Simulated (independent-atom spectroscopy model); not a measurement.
Model calculation of the angle-resolved photoelectron peak ratio of a uniform film on a substrate, with effective attenuation lengths from TPP-2M inelastic mean free paths (nominal band gaps) corrected for elastic scattering by the single-scattering albedo, Dirac-Hartree-Slater cross sections, magic-angle geometry in the dipole approximation. Angles are from the surface normal. Film AlN (3.02 g/cm³) on SrTiO₃ (5.12 g/cm³), photon energy 1486.7 eV, peaks N 1s (film) and O 1s (substrate).

Attenuation lengths: 2.31 nm for the film peak in the film, 2.07 nm for the substrate peak in the film and 1.58 nm in the substrate.

Q: The model is R = R∞·[1 − exp(−d/(L_f cos θ))]/exp(−d/(L_s cos θ)), with L_f and L_s the lengths of the film and substrate peaks in the film, and R∞ = 0.7927 the ratio of the two bulk signals. How thick is the film?

```tsv
emission angle (°)	film/substrate ratio
0	3.56
10	3.68
20	4.08
30	4.92
40	6.65
45	8.23
50	10.8
55	15.3
```

A: d = 3.6 nm. At normal emission 1 − exp(−d/L_f) = 0.789 and exp(−d/L_s) = 0.176, which gives R ≈ 3.56.
